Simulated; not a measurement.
## BaBr and its competing phases

Computed with DFT PBE, scalar-relativistic, plane waves, PAW. All cells share a 420 eV cutoff and Γ-centred k meshes spaced at most about 0.3 Å⁻¹ (about 0.25 or finer for metals, 2π included). No spin polarisation.

Energies over the elements count from the elements' standard structures at the same level, with no fitted energy shifts. The references include crystalline Br.

These are static total energies at zero pressure. In BaBr Pmmm an odd number of electrons in the primitive cell allows no gap without spin; a larger cell or a magnetic state could open one. A magnetic state wasn't ruled out in cells without spin, among them BaBr Pmmm. The reference form of Br is held partly by dispersion forces, which this level lacks.

The competitors are the elements and 2 reference phases of this chemical system (from databases or known types: BaBr2, BaBr3), relaxed at the same level; other known phases may be missing.

The candidate was reached from: random cell.

```cif
data_structure
_symmetry_space_group_name_H-M 'P 1'
_symmetry_Int_Tables_number 1
_cell_length_a 4.4337
_cell_length_b 4.5479
_cell_length_c 4.8326
_cell_angle_alpha 90.000
_cell_angle_beta 90.000
_cell_angle_gamma 90.000
_cell_volume 97.44
loop_
_atom_site_label
_atom_site_type_symbol
_atom_site_fract_x
_atom_site_fract_y
_atom_site_fract_z
_atom_site_occupancy
Ba1 Ba 0.00000 0.00000 0.50000 1
Br1 Br 0.50000 0.00000 0.00000 1
```

Q: Is it stable, and against what?

A: Not stable. Its formation energy is -1.445 eV/atom. The lowest competing mixture at this composition is this:

| phase | space group | source | share of atoms | ΔE_f (eV/atom) |
| --- | --- | --- | --- | --- |
| Ba | - | element | 0.2500 | -0.0014 |
| BaBr2 | Pnma (No. 62) | COD | 0.7500 | -2.246 |

The lowest database cell of Ba (-0.0014) lies slightly below the reference, hence the non-zero entry.

The mixture lies at -1.685 eV/atom, and the candidate lies 0.24 eV/atom above it. The candidate matches no cell in the subsets of the Crystallography Open Database and the Materials Project at hand. A phase this far over the hull is unlikely to be made.
